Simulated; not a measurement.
MoPbO4 and its competing phases

These are results of an electronic-structure code, DFT PBE, scalar-relativistic, plane waves, PAW, not measurements. All cells share a 420 eV cutoff and Γ-centred k meshes spaced at most about 0.3 Å⁻¹ (2π included). No spin polarisation.

Formation energies are uncorrected and refer to the elements' standard structures at the same level (O₂ as a molecule).

All energies are static (0 K, no zero-point motion). These runs have no spin–orbit coupling, which can matter for Pb.

The competitors are the elements and 9 reference phases of this chemical system (from databases or known types, among them MoPb2O5, MoPbO4, Pb2O, Pb2O3, Pb3O4, PbO, PbO2), relaxed at the same level; some compounds that the Crystallography Open Database lists (MoPb5O8) aren't among them, so the margin is a lower bound.

The candidate was reached from: ZnSO4 type (F-43m).

```
Mo Pb O
1.0
     0.00000    4.82126    4.82126
     4.82126    0.00000    4.82126
     4.82126    4.82126    0.00000
Mo Pb O
1 1 4
Direct
  0.25000 0.25000 0.25000
  0.00000 0.00000 0.00000
  0.56909 0.14364 0.14364
  0.14364 0.14364 0.56909
  0.14364 0.14364 0.14364
  0.14364 0.56909 0.14364
```

**Question.** Is it stable, and against what?

**Answer.** Not the lowest form: another structure of the same formula lies lower. Its formation energy is -1.765 eV/atom. The lowest competing phase at this composition is this:

```csv
phase,space group,source,share of atoms,ΔE_f (eV/atom)
MoPbO4,I4_1/a (No. 88),Materials Project,1.0000,-1.839
```

The candidate lies 74 meV/atom above this phase. Its margin to the true hull is at least that. The candidate matches no cell in the subsets of the Crystallography Open Database and the Materials Project at hand. It is metastable at best. Checks: no imaginary mode at Γ (other wave vectors untested).
